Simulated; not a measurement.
Input file for the program:

Input:
```yaml
crystal:
  lattice:
    - [3.4024390167, 0.0, 0.0]
    - [-1.7012195083, 2.9465986233, 0.0]
    - [0.0, 0.0, 5.97144149]
  atoms:
    - { symbol: Y, position: [0.0, 0.0, 0.0] }
    - { symbol: Y, position: [0.0, 0.0, 0.5] }
    - { symbol: N, position: [0.3333333333, 0.6666666667, 0.25] }
    - { symbol: N, position: [0.6666666667, 0.3333333333, 0.75] }
kpoints:
  mp_grid: { grid: [9, 9, 5] }
  band_path:
    path:
      - [[0.0, 0.0, 0.0], [0.5, 0.0, 0.0], [0.3333333333, 0.3333333333, 0.0], [0.0, 0.0, 0.0], [0.0, 0.0, 0.5], [0.5, 0.0, 0.5], [0.3333333333, 0.3333333333, 0.5], [0.0, 0.0, 0.5]]  # Γ-M-K-Γ-A-L-H-A
      - [[0.5, 0.0, 0.5], [0.5, 0.0, 0.0]]  # L-M
      - [[0.3333333333, 0.3333333333, 0.5], [0.3333333333, 0.3333333333, 0.0]]  # H-K
      - [VBM, CBM]
    npoints: 12
hamiltonian:
  xc: r2scan
  pseudopotentials: { kind: paw }
scf:
  n_extra_bands: 8
  convergence: { dr2_threshold: 0.0000000001 }
  occupations: { method: fixed }
checkpoint: { write: static.run }
output:
  forces: true
  stress: true
  eigenvalues: true
  cutoff_correction: 700 eV
  dos:
    e_range: [-15.0, 12.0]
    de: 0.05
    nscf_kmesh: { grid: [14, 14, 7] }
    projected: { site_lists: { cell: [N, Y] } }
```

Output (shortened):

```
Pseudopotential: Y, paw, valence charge 11
Pseudopotential: N, paw, valence charge 5
Functional definition: r2SCAN
Crystal: 4 atoms, lattice volume = 59.867 Å³
Basis set: ecut = 500 eV, 1533 PW (Γ), exchange–correlation on 100×100×180 points (64 copies of the dense FFT grid, shifted against one another)
Bands: 24, of which v1, the nominal top of the filled ones, is band 16 counted from 1 (15 counted from 0)
Symmetry: 24 space group operations
Space group: P63/mmc (ITA 194), of the structure as read, at distance tolerance 3.9e-5 Å
k-points: 36 of 405
SCF iter   1: F=—  HF=-8495.416315 eV  |F-HF|=—  |Δ(HF+E_count)|=         —  Δρ=1.17e-2  dr2=1.22e-1  dr2_τ=1.77e-1  ethr=1.77e-3  ⟨swp⟩=4.5  Hψ=3211  notcnv=0  defer=185
preconditioner: auto → Resta (q_TF=auto, 2.458 Å⁻¹)
SCF iter   2: F=—  HF=-8495.516716 eV  |F-HF|=—  |Δ(HF+E_count)|=   1.00e-1  Δρ=6.02e-3  dr2=9.54e-3  dr2_τ=4.35e-3  ethr=3.80e-4  ⟨swp⟩=2.0  Hψ=1519  notcnv=0  defer=209
SCF iter   3: F=—  HF=-8495.516496 eV  |F-HF|=—  |Δ(HF+E_count)|=   2.20e-4  Δρ=2.84e-3  dr2=2.93e-3  dr2_τ=1.74e-4  ethr=2.98e-5  ⟨swp⟩=2.0  Hψ=862  notcnv=0  defer=210
SCF iter   4: F=—  HF=-8495.516333 eV  |F-HF|=—  |Δ(HF+E_count)|=   1.63e-4  Δρ=4.35e-4  dr2=1.17e-4  dr2_τ=1.08e-5  ethr=9.17e-6  ⟨swp⟩=2.1  Hψ=1096  notcnv=0  defer=211
SCF iter   5: F=—  HF=-8495.516324 eV  |F-HF|=—  |Δ(HF+E_count)|=   9.06e-6  Δρ=1.16e-4  dr2=1.15e-5  dr2_τ=7.25e-7  ethr=3.67e-7  ⟨swp⟩=2.0  Hψ=1053  notcnv=0  defer=83
SCF iter   6: F=—  HF=-8495.516326 eV  |F-HF|=—  |Δ(HF+E_count)|=   1.41e-6  Δρ=1.12e-5  dr2=3.49e-8  dr2_τ=1.74e-8  ethr=3.58e-8  ⟨swp⟩=2.0  Hψ=1060  notcnv=0  defer=80
SCF iter   7: F=—  HF=-8495.516324 eV  |F-HF|=—  |Δ(HF+E_count)|=   1.63e-6  Δρ=5.83e-6  dr2=2.53e-8  dr2_τ=1.50e-9  ethr=1.09e-10  ⟨swp⟩=2.0  Hψ=1338  notcnv=0  defer=80
SCF iter   8: F=—  HF=-8495.516324 eV  |F-HF|=—  |Δ(HF+E_count)|=   1.47e-9  Δρ=2.05e-6  dr2=3.25e-9  dr2_τ=6.65e-11  ethr=7.90e-11  ⟨swp⟩=2.2  Hψ=1001  notcnv=0  defer=80
SCF iter  10: F=-8495.516324 eV  HF=-8495.516324 eV  |F-HF|=7.28e-12  |Δ(HF+E_count)|=  3.09e-11  Δρ=5.61e-8  dr2=2.54e-12  dr2_τ=7.44e-14  ethr=1.00e-12  ⟨swp⟩=9.7  Hψ=3547  notcnv=0
SCF 1 converged in 10 iterations: F = -8495.516324 eV  dr2 = 2.54e-12
NSCF: frozen V_eff on 28 k-points
NSCF: frozen V_eff on 28 k-points
NSCF: frozen V_eff on 28 k-points
NSCF: frozen V_eff on 15 k-points
NSCF: frozen V_eff on 8 k-points
NSCF: frozen V_eff on 3 k-points
NSCF: frozen V_eff on 3 k-points
NSCF: frozen V_eff on 3 k-points
NSCF: frozen V_eff on 3 k-points
NSCF: frozen V_eff on 124 k-points
NSCF: frozen V_eff on 96 k-points
SCF converged after 10 iterations
Free energy (F): -8495.516324 eV
Harris-Foulkes:  -8495.516324 eV  (|F-HF|=7.28e-12)
Internal energy: -8495.516324 eV  (E = F + TS)
E sigma→0 (E₀):  -8495.516324 eV
Estimated correction to a cutoff of 700 eV: -0.008313 eV
Fermi energy:    11.737946 eV
--- Per-component energies (eV) ---
  E_band       = -136.709726
  E_kinetic    = 874.383739
  E_local      = -1256.576384  (includes V_loc(G=0)·N_el)
  E_nonlocal   = 187.946863
  E_hartree    = 389.957947
  E_xc         = -460.131896
  E_vxc        = -619.664145  (∫ρ·V_xc dr)
  E_paw        = -5939.808653  (= ΣΔE_a)
  E_vpaw       = -136.815727  (= ΣTr[D̂ρ^β])
  E_aug_tail   = 0.000042  (compensation charges beyond the density's cutoff)
  E_vtau       = 34.099976  (kinetic-family band-sum trace: ∫τ·v_τ [+ j·A + Jᵃ·Aᵃ] dr)
  E_ewald      = -2290.920946
  E_core_change = -0.367036  (= ΣΔE_core)
  E_smearing   =  0.000000  (= −TS)
  E_closure    =  0.000000  (closes the sum)
  Σ components = -8495.516324   (vs F -8495.516324, Δ=0.00e0)
  [band-id]    e_kinetic+e_local+e_nonlocal+2·e_hartree+e_vxc+e_vpaw+e_augmentation_tail+e_vtau = -136.709741   (vs E_band -136.709726, Δ=-1.56e-5)
--- Forces (eV/Å), atoms counted from 1 ---
  atom   1  Y      0.00000000     0.00000000     0.00000000
  atom   2  Y      0.00000000     0.00000000     0.00000000
  atom   3  N      0.00000000     0.00000000     0.00000000
  atom   4  N      0.00000000     0.00000000     0.00000000
  max |Σ_I F_I| component: 5.55e-17 eV/Å
--- Stress (GPa, compression-positive) ---
       -0.001703       0.000000       0.000000
        0.000000      -0.001703       0.000000
        0.000000       0.000000      -0.002317
  P = ⅓ Tr σ = -0.0019 GPa (-0.019 kbar)
--- Band table (eV; the first three rows and the last of 36) ---
  k-point 0: bands = ["-31.1358", "-30.9437", "-11.5430", "-10.1206", "-10.1206", "-9.9414", "-9.9414", "-9.8393", "-1.9950", "-0.4569", "7.7408", "9.6344", "9.6344", "11.4154", "11.7379", "11.7379", "12.3999", "15.4620", "15.4620", "15.7437", "15.7437", …
  k-point 1: bands = ["-31.1179", "-30.9625", "-11.4005", "-10.1039", "-10.1039", "-10.0282", "-9.9589", "-9.9589", "-1.8375", "-0.6028", "7.9969", "9.7786", "9.7786", "10.7275", "11.4293", "11.4293", "13.1317", "15.6418", "15.6418", "16.0769", "16.0769", …
  k-point 2: bands = ["-31.0706", "-31.0113", "-11.0111", "-10.4905", "-10.0597", "-10.0597", "-10.0043", "-10.0043", "-1.4442", "-0.9783", "8.6946", "9.6724", "10.1896", "10.1896", "10.7950", "10.7950", "14.5301", "16.1073", "16.1073", "16.3129", "16.4547", …
  k-point 35: bands = ["-30.9655", "-30.9101", "-10.6949", "-10.6949", "-10.6837", "-10.5563", "-10.5563", "-10.2446", "-0.9476", "-0.9476", "8.6932", "8.6932", "9.7744", "9.7744", "9.8498", "10.5728", "15.7298", "15.7298", "16.6158", "17.3354", "17.3354", …
```

Cost: about 50 core-seconds (a rough figure) on shared cores.

Space group P6_3/mmc (NiAs type). A made-up cell: these elements were put on the sites of a structure type; the Crystallography Open Database copy checked does not list it. COD files the formula under space group No. 225, so this cell is another polymorph or a model. Whether it is the stable phase at ambient conditions was not checked. Symmetry was held in the r²SCAN relaxation; whether a distortion lowers the energy is not shown. The run is not spin-polarised. The volume moved by -27 % from the start of the relaxation. Spin–orbit coupling is left out wherever it is not named.

Potentials: the later of the program's two PAW sets.

The program is a plane-wave DFT code.
